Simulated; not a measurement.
**zincblende-structured RaSe**

Computed with an electronic-structure code (plane waves, PAW, 600 eV cutoff): PBE with spin–orbit coupling, two-component spinors, 6×6×6 k-mesh, Gaussian smearing of 0.05 eV. The datasets are the program's generated set soft_2.

```
Ra Se
1.0
     0.00000    3.75941    3.75941
     3.75941    0.00000    3.75941
     3.75941    3.75941    0.00000
Ra Se
1 1
Direct
  0.00000 0.00000 0.00000
  0.25000 0.25000 0.25000
```

This is a trial structure: the heavier alkaline earths' oxides and chalcogenides take the rock-salt structure.

Cell and atoms are those of this level's equilibrium.

The cell has space group F-43m (read at 0.01 Å). In it the stress is 0.00, 0.00, 0.00, 0.00, 0.00, 0.00 GPa and the largest force component 0.000 eV/Å. Each change below starts from this cell, without further relaxation. Stress is in GPa, positive in compression, in the order xx, yy, zz, yz, xz, xy; energies are counted from the cell above.

Problem. One atom was moved along a Cartesian axis, and these forces appeared. Which atom, and about how far?
| atom | Fx (eV/Å) | Fy | Fz |
| --- | --- | --- | --- |
| Ra1 | 0.000 | 0.000 | 0.146 |
| Se2 | 0.000 | 0.000 | -0.147 |

Solution. Atom 2 (Se) is moved by 0.05 Å along z; the energy changes by 3.7 meV per cell. Moving the other atom the opposite way is the same thing.

Problem. A single strain component, atoms carried along, gave the stress 0.47, 0.44, 0.44, 0.00, 0.00, 0.00. Which component, and about how large?

Solution. An engineering strain of -2 % in xx; the energy changes by 3.1 meV per cell.

Time and hardware: 3 timed runs behind this (inputs of 2 atoms) took 57 s to 1.7 min of wall time each, on 4 threads (processor not recorded). The program was a development build.
